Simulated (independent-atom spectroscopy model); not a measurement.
# CdH₆N₂Cl₂: microprobe k-ratios

Material: CdH₆N₂Cl₂, density 2.474 g/cm³ (from a DFT-relaxed cell). Simulated microprobe data: single-scattering Monte Carlo (8000 tracks, Dirac elastic cross sections, Joy-Luo stopping), k-ratios against notional pure-element standards, absorption on the way out, no fluorescence or Coster-Kronig feeding. H to Be give no line. Absorption of lines under 1 keV comes from tables that are poor there, so their k-ratios are uncertain by tens of per cent; lines near an edge of the matrix are ill-defined too.

Beam 15 keV at normal incidence, take-off angle 52.5°.

```
 line  mass share (%)  k-ratio  k / mass fraction  escaping fraction  mean depth (nm)
Cd Lα            51.7    0.415               0.80               0.88              610
 N Kα            12.9   0.0472               0.37               0.20              710
Cl Kα            32.6    0.313               0.96               0.91              630
```

Run: 0.44 s of CPU time on 1 thread of Intel(R) Xeon(R) Processor @ 2.60GHz (shared host), peak memory 0.87 GiB. The time includes the standards where they had not yet been cached.
